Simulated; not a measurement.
A starting guess for CoSi2:

```xyz
3
Lattice="0.0000 2.7591 2.7591 2.7591 0.0000 2.7591 2.7591 2.7591 0.0000" Properties=species:S:1:pos:R:3 pbc="T T T"
Co     0.0000     0.0000     0.0000
Si     1.3796     1.3796     1.3796
Si     4.1387     4.1387     4.1387
```
Starting moments (μB, in the order of the atoms Co Si Si): 3.0 0.0 0.0.

What pressure does DFT-PBEsol with PAW potentials find here?

-17.1 GPa.

Cell and atoms are relaxed under the start's symmetry. What changes?

The volume shrinks by 10.8 % and the energy changes by -90 meV/atom; space group Fm-3m. Structure at the end of this first relaxation, on a coarse k-mesh:
```xyz
3
Lattice="0.0000 2.6560 2.6560 2.6560 0.0000 2.6560 2.6560 2.6560 0.0000" Properties=species:S:1:pos:R:3 pbc="T T T"
Co     0.0000     0.0000     0.0000
Si     1.3280     1.3280     1.3280
Si     3.9839     3.9839     3.9839
```

Symmetry was held in the PBEsol relaxation. The workflow began spin-polarised and lost its moments.

Potentials: the later of the program's two PAW sets.
